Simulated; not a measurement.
How the vibrations of HfH$_{2}$ change with volume

Method: DFT LDA, scalar-relativistic, plane waves, PAW. Settings: 420 eV plane-wave cutoff, Γ-centred 18×18×18 mesh, Fermi-Dirac smearing of 0.15 eV. No spin polarisation. Phonons by linear response, acoustic sum rule imposed.

Equilibrium structure at this level:
```cif
data_structure
_symmetry_space_group_name_H-M 'I4/mmm'
_symmetry_Int_Tables_number 139
_cell_length_a 3.4318
_cell_length_b 3.4318
_cell_length_c 4.2282
_cell_angle_alpha 90.000
_cell_angle_beta 90.000
_cell_angle_gamma 90.000
_cell_volume 49.80
loop_
_atom_site_label
_atom_site_type_symbol
_atom_site_symmetry_multiplicity
_atom_site_Wyckoff_symbol
_atom_site_fract_x
_atom_site_fract_y
_atom_site_fract_z
_atom_site_occupancy
Hf1 Hf 2 a 0.00000 0.00000 0.00000 1
H1 H 4 d 0.00000 0.50000 0.25000 1
```

In a metal, frequencies depend on the k mesh and the smearing, soft modes most. Spin–orbit coupling is left out, which can shift energies with elements as heavy as these.

Cells at 0.98 and 1.02 times the equilibrium volume were relaxed in shape and atoms as far as symmetry leaves them free; γ = −d ln ν / d ln V, modes matched by rank.

**Question.** Give the optical frequencies at Γ (cm⁻¹) at the three volumes and the mode Grüneisen parameters.

**Answer.**
```json
{"0.98 V": "1141", "V": "1107", "1.02 V": "1075", "γ": "1.49", "degeneracy": "2"}
{"0.98 V": "1191", "V": "1165", "1.02 V": "1140", "γ": "1.10", "degeneracy": "1"}
{"0.98 V": "1310", "V": "1279", "1.02 V": "1250", "γ": "1.16", "degeneracy": "2"}
{"0.98 V": "1410", "V": "1384", "1.02 V": "1358", "γ": "0.94", "degeneracy": "1"}
```

**Question.** What pressures hold the two strained cells, and what bulk modulus follows?

**Answer.** 3.32 GPa at 0.98 V and -3.02 GPa at 1.02 V, so B = −dP/d ln V ≈ 158 GPa.

Cost: 6 runs of about 15 core-minutes in all, on Intel Xeon Platinum 8259CL (Skylake/Cascade Lake) (shared hosts).